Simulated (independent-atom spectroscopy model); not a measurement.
Calculated for a thin film: kinematic factor at the mean atomic weight, Rutherford cross section in the laboratory frame with L'Ecuyer screening, area = atoms × cross section. Energy loss, isotope splitting and nuclear resonances are left out, resolution is ideal, and atoms about as light as the ion give no peak. Conditions: 2 MeV ⁴He ions, scattering angle 120°.

Question: Which composition gives this spectrum?

```tsv
energy (keV)	relative intensity
1612	70.3
1683	100.0
1753	27.7
```

In this model the signal per atom, relative to the largest, is 0.422 for the peak at 1612, 0.601 for the peak at 1683, 1.00 for the peak at 1753.

A. Zr₂Ga₅Fe₄
B. Zr₂GaFe₃
C. ZrGa₆Fe₆
D. Zr₆Ga₂Fe

Answer: C. Assignments: 1612 Fe, 1683 Ga, 1753 Zr. Intensity over signal per atom gives Fe 70.3/0.422 ≈ 170, Ga 100.0/0.601 ≈ 170, Zr 27.7/1.00 ≈ 28, in the ratio 6 : 6 : 1.
